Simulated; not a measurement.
# Does relaxation matter for the field gradients of SnO2 with Ti replacing Sn?

Start: a supercell of SnO2 (rutile type, P4_2/mnm) built from a measured structure from the Crystallography Open Database (COD), with all atoms left at the host's positions.

Space group Fmmm (No. 69); a = 6.3730, b = 13.4011, c = 13.4011 Å.

| site | Wyckoff | site symmetry | x | y | z |
| --- | --- | --- | --- | --- | --- |
| Ti | 4a | mmm | 0.0000 | 0.0000 | 0.0000 |
| Sn2 | 4b | mmm | 0.5000 | 0.0000 | 0.0000 |
| Sn3 | 8c | 2/m.. | 0.0000 | 0.7500 | 0.7500 |
| Sn5 | 8d | .2/m. | 0.7500 | 0.0000 | 0.7500 |
| Sn7 | 8e | ..2/m | 0.7500 | 0.2500 | 0.0000 |
| O9 | 8i | mm2 | 0.0000 | 0.0000 | 0.8465 |
| O10 | 8i | mm2 | 0.5000 | 0.0000 | 0.8465 |
| O11 | 16m | m.. | 0.0000 | 0.7500 | 0.5965 |
| O13 | 16k | .2. | 0.7500 | 0.8465 | 0.7500 |
| O15 | 16o | ..m | 0.7500 | 0.0964 | 0.0000 |

One atom of each set is listed; the run and its k-mesh use a cell of 24 atoms with edges of 7.42, 7.42, 7.42 Å.

Method: Kohn–Sham DFT, PBE, plane waves and PAW, scalar-relativistic, 420 eV cutoff, Γ-centred 4×4×4 k-points, Fermi–Dirac smearing 0.01 eV.

The largest force at the start is 1.7 eV/Å. Relaxing the ions at fixed cell moves them by 0.085 Å at most (atom 16, O) and 0.046 Å rms. End positions:

Ti (0.0000, 0.0000, 0.0000)
Sn2 (0.5000, 0.0000, 0.0000)
Sn3 (0.0000, 0.7500, 0.7500)
Sn5 (0.7500, 0.0000, 0.7500)
Sn7 (0.7500, 0.2500, 0.0000)
O9 (0.0000, 0.0000, 0.8504)
O10 (0.5000, 0.0000, 0.8480)
O11 (0.0000, 0.7545, 0.5973)
O13 (0.7500, 0.8473, 0.7500)
O15 (0.7629, 0.0949, 0.0000)

| site | moved (Å) | first shell before | first shell after | V_zz before (10²¹ V/m²) | η before |
| --- | --- | --- | --- | --- | --- |
| Ti | 0.000 | 6 O at 2.05–2.06 Å | 6 O at 1.98–2.01 Å | 3.34 | 0.45 |
| Sn2 | 0.000 | 6 O at 2.05–2.06 Å | 6 O at 2.04–2.10 Å | -3.92 | 0.92 |
| Sn3 | 0.000 | 6 O at 2.05–2.06 Å | 6 O at 2.05–2.06 Å | -5.54 | 0.94 |
| Sn5 | 0.000 | 6 O at 2.05–2.06 Å | 6 O at 2.05–2.09 Å | -5.91 | 0.87 |
| Sn7 | 0.000 | 6 O at 2.05–2.06 Å | 6 O at 2.06–2.08 Å | -5.67 | 0.88 |
| O9 | 0.052 | 2 Sn at 2.05 Å, 1 Ti at 2.06 Å | 1 Ti at 2.01 Å, 2 Sn at 2.09 Å | -8.15 | 0.27 |
| O10 | 0.021 | 3 Sn at 2.05–2.06 Å | 3 Sn at 2.04–2.07 Å | -10.51 | 0.12 |
| O11 | 0.061 | 3 Sn at 2.05–2.06 Å | 3 Sn at 2.05–2.06 Å | -10.59 | 0.10 |
| O13 | 0.012 | 3 Sn at 2.05–2.06 Å | 3 Sn at 2.05–2.06 Å | -10.47 | 0.11 |
| O15 | 0.085 | 1 Ti at 2.05 Å, 2 Sn at 2.05–2.06 Å | 1 Ti at 1.98 Å, 2 Sn at 2.08–2.10 Å | -7.57 | 0.58 |

**Question.** What are V_zz and η after the relaxation?

**Answer.** 

```csv
site,V_zz after,η after,change of V_zz
Ti,-2.79,0.73,–
Sn2,7.66,0.41,–
Sn3,5.77,0.50,–
Sn5,5.54,0.25,–
Sn7,-5.36,0.83,+0.31
O9,-8.50,0.20,-0.35
O10,-10.79,0.27,-0.28
O11,-10.73,0.13,-0.14
O13,-10.65,0.16,-0.18
O15,-7.60,0.59,-0.03
```

The largest change of V_zz along a kept axis is on O9, from -8.15 to -8.50. The whole tensor moves most on Sn2, by 5.56 along its most changed direction. In per cent, |V_zz| changes by -6 on Sn, 0 to +4 on O (all sites that start above 0.5, bar those whose gradient vanishes or changes sign or whose main axis turns by over 40°). Where |V_zz| stays above 0.1 and the axes keep their order, η moves most on O10, from 0.12 to 0.27. On Sn5, Sn3, Sn2, Ti the largest principal value lies along another axis in the second run, so the two V_zz can't be compared directly.

The defect repeats with the cell of 24 atoms, so it feels its images: sites between two images don't show the values beside a lone defect, and zeros or small values of η there can come from the images' arrangement. O and Sn carry a gradient in the pure host already, so the values there aren't the defect's effect alone. Without spin–orbit coupling (the program notes it for Sn) the gradients can shift by some per cent, and by up to a factor of two, as the program warns. The cell keeps the host's lattice, where the PBE pressure is 7 GPa.
Before: The neighbours have not yet relaxed around the defect (largest force 1.7 eV/Å), so a real crystal will differ.
After: The relaxation keeps the site symmetry mmm of the start, so the impurity can't leave its site; a start off the site could end lower.

Time and hardware: of two timed runs behind this (inputs of 24 atoms), the shorter took 69 s of wall time and the longer 3.2 min, on one thread of Arm Neoverse V1. Launch command: `dft run input.yaml --threads 1 --pin off --max-ram 3072MiB --backend cpu --events-out ev --progress --plain --runs-dir out`. The machines were shared, and the program was a development build.
